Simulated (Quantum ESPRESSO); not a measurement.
# Kohn-Sham bands of TiS2 monolayer

```yaml
crystal:
  lattice:
    - [3.42574, 0.00000, 0.00000]
    - [-1.71287, 2.96678, 0.00000]
    - [0.00000, 0.00000, 16.80470]
  atoms:
    - { symbol: Ti, position: [0.33333, 0.66667, 0.00002] }
    - { symbol: S, position: [0.00000, 0.00000, 0.91655] }
    - { symbol: S, position: [0.66667, 0.33333, 0.08345] }
```

Structure: Materials Project mp-2156, symmetrised, not relaxed again. Level: PBEsol, no spin polarisation, no spin-orbit coupling; pw.x of Quantum ESPRESSO at 68 Ry with PseudoDojo potentials, 12×12×1 k-points, Wannier90. Density: 12×12×1 mesh, cold smearing 0.01 Ry. The layer is cut from the bulk entry, unrelaxed, and repeats every 16.8 Å along c. The gap is small at this level and was sampled on the meshes and a path alone.

Energies are relative to the valence-band maximum; weights are on the orthonormalised atomic waves of the pseudopotential files, averaged over the group. 24 electrons a cell are treated as valence.

```json
[
 {"bands": "1", "from (eV)": "-57.46", "to (eV)": "-57.45", "filling": "filled", "weight on atomic waves": "?"},
 {"bands": "2–4", "from (eV)": "-33.88", "to (eV)": "-33.75", "filling": "filled", "weight on atomic waves": "?"},
 {"bands": "5–6", "from (eV)": "-13.52", "to (eV)": "-11.81", "filling": "filled", "weight on atomic waves": "?"},
 {"bands": "7–12", "from (eV)": "-5.24", "to (eV)": "0.00", "filling": "filled", "weight on atomic waves": "?"},
 {"bands": "13–15", "from (eV)": "0.08", "to (eV)": "1.82", "filling": "empty", "weight on atomic waves": "?"},
 {"bands": "16–17", "from (eV)": "2.79", "to (eV)": "4.05", "filling": "empty", "weight on atomic waves": "?"}
]
```

**Question.** Which atomic shells make up each group?

**Answer.** 
- 1, weight on atomic waves: Ti 3s 97 %
- 2–4, weight on atomic waves: Ti 3p 99 %
- 5–6, weight on atomic waves: S 3s 84 %, Ti 4s 8 %, Ti 3d 6 %
- 7–12, weight on atomic waves: S 3p 74 %, Ti 3d 20 %
- 13–15, weight on atomic waves: Ti 3d 80 %, S 3p 17 %
- 16–17, weight on atomic waves: Ti 3d 56 %, S 3p 35 %

The Kohn-Sham gap over both meshes and the path is 0.08 eV.
